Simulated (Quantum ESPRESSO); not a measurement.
RbBH4: field gradients at the nuclei

```
RbBH4
1.0
    0.00000     3.45324     3.45324
    3.45324     0.00000     3.45324
    3.45324     3.45324     0.00000
Rb B H
1 1 4
Direct
  0.00000   0.00000   0.00000
  0.50000   0.50000   0.50000
  0.60242   0.60242   0.60242
  0.19274   0.60242   0.60242
  0.60242   0.60242   0.19274
  0.60242   0.19274   0.60242
```
The cell comes from the Materials Project (a computed structure). It is RbBH4 in F-43m; whether this form has been observed was not checked. Stability against distortions was not tested.

Convention: |Vzz| is the largest principal value, η_Q = (Vxx − Vyy)/Vzz, |C_Q| = |eQVzz/h|. Cores are frozen. Against all-electron runs on small test molecules, this scheme's |Vzz| missed by −3 to +1 % on H.

Quadrupole moments taken as inputs (sizes, barn, from the tables of PySCF and pymatgen): ⁸⁵Rb 0.276, ¹¹B 0.0406, ²H 0.00286.

Task: What do the calculations give at each independent site (field gradients by the PAW reconstruction of the field gradient on a scalar-relativistic PBE ground state (a modified build of Quantum ESPRESSO, JTH datasets), 30 Ha, k-mesh 6×6×6 through Γ)?

Result: 
| site | site symmetry | Vzz (10²¹ V/m²) | η_Q | ∣C_Q∣ (MHz) |
|---|---|---|---|---|
| Rb (atom 1) | -43m | 0 | – | 0 (⁸⁵Rb) |
| B (atom 2) | -43m | 0 | – | 0 (¹¹B) |
| H (atoms 3, 4, 5, 6) | 3m | 1.76 | 0.00 | 0.12 (²H) |
